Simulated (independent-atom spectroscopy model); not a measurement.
**KTb₃F₁₀: calculated X-ray and electron spectroscopy data**

Density 6.046 g/cm³ (from a DFT-relaxed cell); formula mass 706 g/mol; mass fractions K 5.5 %, Tb 67.5 %, F 26.9 %.

**Electron-excited X-ray lines.** Line intensities are computed for a thin foil, without absorption or detector efficiency. Only a fixed set of main lines is modelled (Kα, Kβ; from Sc Lℓ, Lη, Lα, Lβ1-4,6,15, Lγ1-3; from Gd Mα and Mβ, which are rough), and Siegbahn partners within 80 eV are merged at their weighted mean. Lines under 0.5 % are left out.

Conditions: 120 keV beam, spectrum up to 10 keV.

```tsv
energy (keV)	assignment	relative intensity
0.677	F Kα1,2	100.0
1.239	Tb Mα1,2	31.1
1.272	Tb Mβ	12.0
3.313	K Kα1,2	16.3
3.590	K Kβ1,3	1.9
5.546	Tb Lℓ	1.9
6.269	Tb Lα1,2	45.0
6.284	Tb Lη	0.53
6.940	Tb Lβ4	3.8
6.977	Tb Lβ1	19.8
7.097	Tb Lβ3	5.4
7.367	Tb Lβ2,15	7.6
8.105	Tb Lγ1	3.5
8.413	Tb Lγ2,3	2.2
```

**Photon attenuation.** Mixture-rule values, computed from tabulated elemental coefficients (Elam et al. 2002): photoabsorption, coherent and incoherent scattering.

```
hν (keV)  μ/ρ (cm²/g)  half-value layer (mm)  photo (%)  coherent (%)  incoherent (%)
   8.048        220.5                0.00520       98.5           1.4             0.0
    14.6        73.23                 0.0157       97.5           2.4             0.1
      15        68.25                 0.0168       97.4           2.5             0.1
      20        31.90                 0.0359       96.0           3.7             0.3
      80        3.996                  0.287       93.3           3.8             3.0
     105        1.986                  0.577       89.5           4.7             5.8
   122.1        1.357                  0.845       86.4           5.3             8.3
     239       0.3001                   3.82       60.9           7.1            32.0
     356       0.1571                   7.30       39.9           6.4            53.7
     511       0.1036                   11.1       24.2           4.9            70.9
```

**X-ray fluorescence.** Calculated with the Sherman equation for a thick sample under monochromatic light: primary fluorescence only, ideal detector. Only a fixed set of main lines is modelled (Kα, Kβ; from Sc Lℓ, Lη, Lα, Lβ1-4,6,15, Lγ1-3; from Gd Mα and Mβ, which are rough), and Siegbahn partners within 80 eV are merged at their weighted mean. Lines under 1 keV or 0.3 % are left out.

Conditions: 30 keV photons, incidence 60°, take-off 40° from the surface.

```
energy (keV)  assignment  relative intensity  depth (μm)
       1.239    Tb Mα1,2                0.51        0.51
       3.313     K Kα1,2                0.86         1.3
       5.546       Tb Lℓ                 3.1         4.4
       6.269    Tb Lα1,2               100.0         5.9
       6.284       Tb Lη                 1.8         6.0
       6.940      Tb Lβ4                25.7         7.6
       6.977      Tb Lβ1                84.6         7.7
       7.097      Tb Lβ3                38.3         8.0
       7.116      Tb Lβ6                 1.3         8.1
       7.367   Tb Lβ2,15                25.0         8.8
       8.105      Tb Lγ1                 9.1         4.7
       8.413    Tb Lγ2,3                 7.7         3.9
```

The depth is the 1/e sampling depth of each line in this geometry.
